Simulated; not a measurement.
TiPbO$_{3}$:
```yaml
crystal:
  lattice:
    - [3.96647, 0.00000, 0.00000]
    - [0.00000, 3.96647, 0.00000]
    - [0.00000, 0.00000, 3.96647]
  atoms:
    - { symbol: Pb, position: [0.00000, 0.00000, 0.00000] }
    - { symbol: Ti, position: [0.50000, 0.50000, 0.50000] }
    - { symbol: O, position: [0.00000, 0.50000, 0.50000] }
    - { symbol: O, position: [0.50000, 0.00000, 0.50000] }
    - { symbol: O, position: [0.50000, 0.50000, 0.00000] }
```

Relaxed with the unnamed program at the PBE level (PAW). Indices refer to the conventional cell of Pm-3m, a = b = c = 3.9665 Å, α = β = γ = 90.00°.

Question: Simulate the powder diffraction pattern (Mo Kα, λ = 0.71073 Å; lines above 1 %) up to 2θ = 45°.

Answer: Simulated powder pattern, Mo Kα, λ = 0.71073 Å (kinematic, ideal powder, no thermal factors, no anomalous dispersion; the 30 strongest lines at most, above 1 %, up to 2θ = 45°):

| 2θ (°) | d (Å) | I/Imax (%) | hkl |
|---|---|---|---|
| 10.28 | 3.966 | 38 | (100) |
| 14.56 | 2.805 | 100 | (110) |
| 17.85 | 2.290 | 31 | (111) |
| 20.64 | 1.983 | 32 | (200) |
| 23.11 | 1.774 | 23 | (210) |
| 25.35 | 1.619 | 46 | (211) |
| 29.36 | 1.402 | 22 | (220) |
| 31.18 | 1.322 | 13 | (221)+(300) |
| 32.92 | 1.254 | 21 | (310) |
| 34.57 | 1.196 | 13 | (311) |
| 36.16 | 1.145 | 7.4 | (222) |
| 37.69 | 1.100 | 6.1 | (320) |
| 39.17 | 1.060 | 25 | (321) |
| 42.00 | 0.992 | 3.3 | (400) |
| 43.36 | 0.962 | 8.0 | (410)+(322) |
| 44.68 | 0.935 | 12 | (411)+(330) |

This is a known high-temperature phase of the composition, computed here at zero pressure and temperature. The PBE relaxation kept the symmetry of its start. At this level the phase is dynamically unstable (imaginary phonons). No spin polarisation was allowed. Scalar-relativistic: spin–orbit coupling is off unless named, which matters more the heavier the elements.

Potentials: the later of the program's two PAW sets.
